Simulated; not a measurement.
TiB2 (MoSi2 or CaC2 type, I4/mmm) at seven volumes, PBEsol in a plane-wave PAW code, shape and atoms relaxed at each. One row is withheld.

```json
[
 {"V (Å³/atom)": "9.053", "P (GPa)": "19.29"},
 {"V (Å³/atom)": "9.352", "P (GPa)": "11.91"},
 {"V (Å³/atom)": "9.650", "P (GPa)": "5.52"},
 {"V (Å³/atom)": "9.949", "P (GPa)": "0.00"},
 {"V (Å³/atom)": "10.247", "P (GPa)": "?"},
 {"V (Å³/atom)": "10.546", "P (GPa)": "-8.86"},
 {"V (Å³/atom)": "10.844", "P (GPa)": "-12.38"}
]
```

Q: Fit the shown pressures and predict the withheld one.

A: P = (3/2)B₀(x^(7/2) − x^(5/2))[1 + (3/4)(B′ − 4)(x − 1)] with x = (V₀/V)^(2/3). Least squares on the six rows gives V₀ = 9.950 Å³/atom, B₀ = 170 GPa, B′ = 3.88. At V = 10.247, x = 0.9806 and P = -4.72 GPa. The run itself gave -4.75 GPa.

The cell is a constructed one: a structure type filled with these elements; neither database checked (COD, Materials Project) lists it. It is not the phase usual at ambient conditions (space group No. 191). Symmetry was held in the PBEsol relaxation; of distortions, only those at the zone centre were tested. No spin polarisation was allowed.

Potentials: the earlier of the program's two PAW sets. The files were generated under PBE; for other functionals the program regenerates the frozen cores, and for LDA and PBEsol the local potential too.
